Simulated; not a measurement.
InHO2:
```cif
data_H2In2O4
_chemical_formula_sum 'In2 H2 O4'
_space_group_name_H-M_alt 'Pnnm'
_space_group_IT_number 58
_space_group_name_Hall '-P 2 2n'
_cell_length_a 4.51952
_cell_length_b 5.27236
_cell_length_c 3.28571
_cell_angle_alpha 90.000
_cell_angle_beta 90.000
_cell_angle_gamma 90.000
loop_
_atom_site_label
_atom_site_type_symbol
_atom_site_symmetry_multiplicity
_atom_site_Wyckoff_symbol
_atom_site_fract_x
_atom_site_fract_y
_atom_site_fract_z
_atom_site_occupancy
In1 In 2 a 0.00000 0.00000 0.00000 1
H1 H 2 c 0.00000 0.50000 0.00000 1
O1 O 4 g 0.22035 0.36928 0.00000 1
```

This is the r²SCAN-relaxed structure.

**Question.** All from plane-wave PAW r²SCAN, unless another level is named. Give the Bader charges.

**Answer.** In +1.98, H +0.63, O -1.30 e.

The first step of the workflow began from a Materials Project structure, measured or hypothetical; the Crystallography Open Database copy checked does not list it. COD files the formula under space group No. 31, so this cell is another polymorph or a model. Whether it is the stable phase at ambient conditions was not checked. The cell was relaxed with r²SCAN under the symmetry of its start; its stability against distortions is not shown here.

Potentials: the later of the program's two PAW sets.
